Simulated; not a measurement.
GeS:
```
GeS
1.0
    8.33496     0.00000     0.00000
    0.00000     3.58876     0.00000
    0.00000     0.00000     5.85307
Ge S
4 4
Direct
  0.51646   0.25000   0.75516
  0.01646   0.25000   0.74484
  0.48354   0.75000   0.24484
  0.98354   0.75000   0.25516
  0.83109   0.25000   0.08116
  0.33109   0.25000   0.41884
  0.16891   0.75000   0.91884
  0.66891   0.75000   0.58116
```

The unnamed program at the r²SCAN level (PAW) gives a gap of 0.93 eV without spin–orbit coupling, maximum at Γ, minimum on the Γ–Z line, 72 % of the way from Γ.

Task: What happens when spin–orbit coupling is switched on?

Result: The gap shrinks by 0.01 eV, to 0.92 eV; maximum at Γ, minimum on the Γ–Z line, 72 % of the way from Γ.

Task: Give the electron effective mass with spin–orbit coupling.

Result: 0.15, 0.19, 0.72 mₑ (principal values).

Task: Give the hole effective mass with spin–orbit coupling.

Result: 0.37, 1.5, 6.3 mₑ (principal values).

Task: Give the Z2 indices of the occupied bands with spin–orbit coupling.

Result: 0;(000).

Space group Pnma. The cell was relaxed with r²SCAN under the symmetry of its start. The volume moved by 57 % from the start of the relaxation.

Potentials: the later of the program's two PAW sets.
